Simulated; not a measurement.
CsI:
```xyz
2
Lattice="4.6366 0.0000 0.0000 0.0000 4.6366 0.0000 0.0000 0.0000 4.6366" Properties=species:S:1:pos:R:3 pbc="T T T"
Cs     0.0000     0.0000     0.0000
I      2.3183     2.3183     2.3183
```

Relaxed with HSE06. Special points in fractions of this cell's reciprocal vectors: Γ (0.000, 0.000, 0.000); X (0.000, 0.500, 0.000); M (0.500, 0.500, 0.000); R (0.500, 0.500, 0.500).

Task: List the band energies nearest the valence-band maximum at these points for plane-wave PAW HSE06.

Result: In eV from the valence-band maximum; about four levels below and three above (degenerate sets whole), none deeper than 8.9 eV; points with the same levels are listed once.

| k | below | above |
|---|---|---|
| Γ | -7.59 -7.59 -7.59 -0.10 -0.10 -0.10 | 4.73 5.21 5.21 |
| X | -7.53 -7.53 -1.53 -0.22 -0.22 | 6.26 7.33 7.63 |
| M | -7.50 -0.89 -0.89 0.00 | 5.22 5.93 7.17 7.17 |
| R | -7.82 -7.82 -7.82 -1.27 -1.27 -1.27 | 8.05 8.05 8.05 |

Space group Pm-3m (CsCl type). The HSE06 relaxation kept the symmetry of its start. The hybrid was solved on a coarse mesh, the path and, where they were found, the r²SCAN edge points; its band edges are the extreme levels among these. Scalar-relativistic: spin–orbit coupling is off unless named, which matters more the heavier the elements.

Potentials: the later of the program's two PAW sets.
